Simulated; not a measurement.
## Property card for CdNi$_{3}$N

CdNi$_{3}$N:
```cif
data_CdNNi3
_chemical_formula_sum 'Cd1 Ni3 N1'
_space_group_name_H-M_alt 'P 1'
_space_group_IT_number 1
_cell_length_a 3.79718
_cell_length_b 3.79718
_cell_length_c 3.79718
_cell_angle_alpha 90.000
_cell_angle_beta 90.000
_cell_angle_gamma 90.000
loop_
_space_group_symop_operation_xyz
  'x, y, z'
loop_
_atom_site_label
_atom_site_type_symbol
_atom_site_fract_x
_atom_site_fract_y
_atom_site_fract_z
_atom_site_occupancy
Cd1 Cd 0.00000 0.00000 0.00000 1
Ni1 Ni 0.00000 0.50000 0.50000 1
Ni2 Ni 0.50000 0.00000 0.50000 1
Ni3 Ni 0.50000 0.50000 0.00000 1
N1 N 0.50000 0.50000 0.50000 1
```

Space group Pm-3m (No. 221), anti-perovskite; conventional cell a = b = c = 3.7972 Å, α = β = γ = 90.00°.

Method: PBEsol (plane waves, PAW). Structure relaxed to zero pressure with the same functional. Other levels are named where they apply.

### Cell and energy

- Volume per atom: 10.95 Å³
- Density: 9.17 g/cm³
- Formation energy from the elements (no fitted shifts): -0.15 eV/atom

### Electronic structure

* **Electronic character**: metallic (no gap)
* **Density of states at the Fermi level**: 0.51 states/eV per atom (mean over ±0.08 eV)
* **Gap with spin–orbit coupling**: none (metallic)

### Magnetism

- Magnetic order = non-magnetic (starting moments vanished)

### Mechanics

Bulk modulus (Birch–Murnaghan fit): 211 GPa
Pressure derivative B′: 4.8
Elastic constants (relaxed ions, GPa): C11 = 335, C12 = 149, C44 = 65.5
Mechanical stability: stable (all eigenvalues of C positive)
Hill bulk and shear moduli: 211 and 75.4 GPa
Young's modulus: 202 GPa
Poisson's ratio: 0.34
Debye temperature from the elastic constants: 432 K

### Charges

* **Bader charges**: Cd +0.21, Ni +0.32, N -1.16 e

The workflow started from an entry of the Crystallography Open Database (COD). Whether it is the stable phase at ambient conditions was not checked. The PBEsol relaxation kept the symmetry of its start; its stability against distortions is not shown here. The workflow began spin-polarised and lost its moments. As this level gives no gap, shear constants depend on the k-mesh and smearing (Fermi–Dirac, 0.1 eV here). The references are the lowest solids computed at this level, not always the standard phases (solids in place of the gases). Spin–orbit coupling is left out wherever it is not named.

Potentials: the later of the program's two PAW sets.
